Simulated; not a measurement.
The relaxed structure here is a generated cell of NiGe: the first start was made by a random draw of sites in a space group, and the end was not matched to a known phase here, so it may be hypothetical.

The end point of a relaxation of NiGe. These are r2SCAN (plane waves to 500 eV, PAW, scalar-relativistic) values and carry that method's errors.

```
CELL_PARAMETERS angstrom
      2.60673     0.00000     0.00000
      0.00000     2.60673     0.00000
      0.00000     0.00000     4.55511
ATOMIC_POSITIONS crystal
  Ge 0.00000 0.00000 0.50000
  Ni 0.00000 0.00000 0.00000
```

Determine the symmetry and give the standard cell with its independent sites.

Space group P4/mmm (No. 123); a = 2.6067 Å, b = 2.6067 Å, c = 4.5551 Å, α = 90.00°, β = 90.00°, γ = 90.00°

| atom | site | symmetry | x | y | z |
|---|---|---|---|---|---|
| Ge | 1b | 4/mmm | 0.0000 | 0.0000 | 0.5000 |
| Ni | 1a | 4/mmm | 0.0000 | 0.0000 | 0.0000 |

Give the shortest distances between elements (the closest pairs, up to four, under 3.6 Å).

Ge–Ni 2.28 Å; Ge–Ge 2.61 Å; Ni–Ni 2.61 Å.

| Item | Result |
|---|---|
| Volume per atom | 15.48 Å³ |
| Band gap | no gap (metallic) |
| Density of states at the Fermi level | about 0.48 states/eV/atom (0.05 eV Fermi–Dirac broadening, 18×18×10 k-mesh) |
| Magnetic moment | net 0.15 μB/atom, ferromagnetic |

Spin state reached: ferromagnetic (net 0.15 μB/atom), from parallel starting moments; other spin orders were not run from this start. r2SCAN tends to overstate moments in metals.

The run could not lose the symmetry of its start, so the end can be a saddle point.

All atoms sit on sites fixed by symmetry, so only the cell could relax.
